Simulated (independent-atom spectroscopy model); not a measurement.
Model calculation of the refractive index n = 1 − δ + i β from Henke atomic scattering factors, independent atoms; the tables cover 30 eV to 30 keV.

The intended calculation: MnCuO₃, density 5.503 g/cm³, photon energy 524.9 eV.

Question: This was typed. What does the program do?

```yaml
formula: MnCuO3
density: -5.503   # g/cm3
photon_energy: 524.9   # eV
```

Answer: It refuses the input: density must be positive. The density has a minus sign. The sound input gives δ = 2.164e-03 and β = 4.002e-04.
